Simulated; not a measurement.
## Barrier materials for tunnel junctions

Screening note. For a tunnel junction or a leaky gate film, the slowest evanescent state at the electrodes' Fermi level sets the resistance.

The yardstick is α-quartz SiO2. The Fermi level is put at mid-gap. Of the planes computed for each crystal, the one with the slowest decay is listed. Wanted: the thickness for 8 decades of attenuation, and how many decades a 1.0 nm film gains over the reference.

Computed with a plane-wave PAW program. plane, in the cell as filed, gap, decay constant k, slowest state: r²SCAN, complex band structure, on cells taken as filed or relaxed beforehand.

Definitions used: decades per nm = 2k × 10 Å/ln 10 = 8.686 k; thickness = 8/(decades per nm); extra decades of a 1.0 nm film = 1.0 × (row − reference).

```tsv
crystal	plane, in the cell as filed	gap on the mesh (eV)	k at mid-gap (1/Å)	planes computed	slowest state	decades per nm	thickness (nm)	decades beyond the reference
LiTaO3 (R3c)	(001)	4.34	0.413	3	off Γ	3.587	2.23	−0.8
BaO (rock salt)	(001)	2.44	0.272	2	at Γ	2.363	3.39	−2.0
AlP (zinc blende)	(111)	1.92	0.165	3	at Γ	1.433	5.58	−2.9
α-quartz SiO2, reference	(110)	6.60	0.503	3	at Γ	4.369	1.83	0.0
LiTaGeO5 (C2/c, mS32)	(001)	4.40	0.342	2	at Γ	2.971	2.69	−1.4
AgI (wurtzite)	(110)	1.87	0.160	2	at Γ	1.390	5.76	−3.0
```

Whether these are the forms stable at ambient conditions was not checked: LiTaGeO5 (C2/c, mS32). Spin–orbit coupling is left out unless named; in separate runs it moves the gap by LiTaO3 −0.12 eV (PBEsol), AgI −0.22 eV (r²SCAN); it moves the gap of BaO by under 0.05 eV; no shift is given for LiTaGeO5 (C2/c, mS32).

For LiTaO3, step by step:

1. decades per nm: 8.686 × 0.413 = 3.587
2. thickness: 8/3.587 = 2.23 nm
3. decades beyond the reference: 1.0 × (3.587 − 4.369) = −0.8

In order of decades per nm, highest first: α-quartz SiO2 (4.369 ± 0.26), LiTaO3 (3.587 ± 0.22), LiTaGeO5 (C2/c, mS32) (2.971 ± 0.18), BaO (2.363 ± 0.14), AlP (1.433 ± 0.086) ≈ AgI (1.390 ± 0.083). The ± follows from allowances picked for this note (decay constant k 6 %), carried to first order and added in quadrature; ≈ joins neighbours closer than their two ± added in quadrature. On this figure 0 of 5 candidates do clearly better than the reference.

Decay constant k rises with gap in these rows (rank correlation 0.94 over 6 rows). The usual reason: in a two-band picture k at mid-gap grows as the square root of gap times mass.

The gaps are the functional's own, as a rule smaller than measured ones, and k shrinks with them; planes not computed could decay more slowly; interface matching and symmetry filtering by the electrodes are not included. Where several phases of a formula are at hand, those over 0.1 eV/atom above the lowest were not drawn (by r²SCAN where it compared them, else by the largest value; a layered or molecular lowest phase counts only with a dispersion term); other phases could lie lower still. Crystals of Pb, Bi, Tl or Hg, those whose gap spin–orbit coupling moves by over 0.3 eV, and those of Te, I or Sb with no such test at hand were not drawn. The rows are a sample and no shortlist: familiar crystals first, some related and some not, whatever their agreement with measurement; tables with many equal figures were not kept. Limits of the draw: gap over 1 eV, no layered crystals, primitive or conventional cells alone; no unfamiliar magnets, and cubic perovskites only if shown or known to be stable. As a rule kept out of such tables: 4f compounds, open-shell compounds run without a Hubbard term, cells found unstable in the tests at hand, cells close to a higher symmetry, and runs set to a pressure or over 12 % in volume from the crystal's fullest run.
